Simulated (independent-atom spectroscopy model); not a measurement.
X-ray reflectivity of WS₂ / SrTiO₃

Simulated: specular X-ray reflectivity by Parratt recursion with Névot-Croce roughness and Henke factors; no beam divergence or background; θ is the grazing angle of incidence, not 2θ. Photon energy 6930.3 eV; layers from the top.

```csv
layer,density (g/cm³),thickness (nm),roughness of its top (nm)
WS₂,6.73,1.76,0.39
SrTiO₃,5.12,substrate,0.47
```

```tsv
θ (°)	log₁₀ R
0.1	-0.02
0.15	-0.03
0.2	-0.04
0.25	-0.06
0.3	-0.09
0.35	-0.18
0.4	-0.76
0.45	-1.15
0.5	-1.42
0.55	-1.64
0.6	-1.82
0.65	-1.98
0.7	-2.13
0.75	-2.25
0.8	-2.37
0.85	-2.48
0.9	-2.58
0.95	-2.68
1	-2.77
1.05	-2.86
1.1	-2.95
1.15	-3.03
1.2	-3.11
1.25	-3.19
1.3	-3.27
1.35	-3.35
1.4	-3.42
1.45	-3.50
1.5	-3.57
1.55	-3.65
1.6	-3.72
1.65	-3.79
1.7	-3.87
1.75	-3.94
1.8	-4.01
1.85	-4.09
1.9	-4.16
1.95	-4.23
2	-4.31
2.05	-4.38
2.1	-4.46
2.15	-4.53
2.2	-4.60
2.25	-4.68
2.3	-4.75
2.35	-4.82
2.4	-4.90
2.45	-4.97
2.5	-5.04
2.55	-5.11
2.6	-5.18
2.65	-5.25
2.7	-5.31
2.75	-5.38
2.8	-5.44
2.85	-5.50
2.9	-5.57
2.95	-5.62
3	-5.68
3.05	-5.74
```

The reflectivity stays below one half from 0.4° on. Away from its ends the grid shows no minima deeper than 0.02 in log₁₀ R, and log₁₀ R is -5.7 at 3.05°.
